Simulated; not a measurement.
CuCl:
Space group P6₃mc (No. 186); a = 3.7174 Å, b = 3.7174 Å, c = 6.1814 Å, α = 90.00°, β = 90.00°, γ = 120.00°

```tsv
atom	site	symmetry	x	y	z
Cu	2b	3m.	0.3333	0.6667	0.0086
Cl	2b	3m.	0.3333	0.6667	0.3764
```

Relaxed with PBEsol.

Problem. Decompose the optical modes at the zone centre into irreducible representations, and say which are infrared and Raman allowed.

Solution. Point group 6mm: Γ_opt = A1 + 2B1 + E1 + 2E2. Infrared: A1, E1. Raman: A1, E1, E2.

Problem. Assign frequencies (DFPT, PBEsol (plane waves, PAW); without the LO–TO term).

Solution. E2 36, B1 120, E1 167, A1 183, E2 196, B1 274 cm⁻¹.

Subscripts of B labels follow the axes of the standard setting.

Space group P6_3mc (wurtzite). The workflow started from an entry of the Crystallography Open Database (COD), which files this formula under 2 space groups. It is not the phase usual at ambient conditions (space group No. 216). The cell was relaxed with PBEsol under the symmetry of its start; of distortions, only those at the zone centre were tested. The run is not spin-polarised.

Potentials: the later of the program's two PAW sets.
